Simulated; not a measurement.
**Question.** Each is relaxed and computed with plane-wave PAW r²SCAN. Which alone has a direct gap?
(A) MgO, CsCl type
(B) NiO, nearly rock salt
(C) Ga2O3, C2/m (Pearson symbol mS20)
(D) ZnO, Pm-3n (Zn on 6c, O on 6d)

**Answer.** D, ZnO, Pm-3n (Zn on 6c, O on 6d). ZnO: gap 1.38 eV (direct); MgO: gap 3.49 eV (indirect); NiO: gap 2.39 eV (indirect); Ga2O3: gap 3.03 eV (indirect). Spin orders computed, not proven ground states: NiO, nearly rock salt antiferromagnetic. Typed or built starts, not in the databases checked: ZnO, Pm-3n (Zn on 6c, O on 6d). Not the usual ambient phase: ZnO, Pm-3n (Zn on 6c, O on 6d); MgO, CsCl type. Unstable at this level: MgO, CsCl type. All cells were relaxed under the symmetry of their starts (and spin orders); stability against distortions was not tested throughout. No Hubbard U is applied. Spin–orbit coupling is left out wherever it is not named.

Potentials: the earlier of the program's two PAW sets. The files were generated under PBE; for other functionals the program regenerates the frozen cores, and for LDA and PBEsol the local potential too.
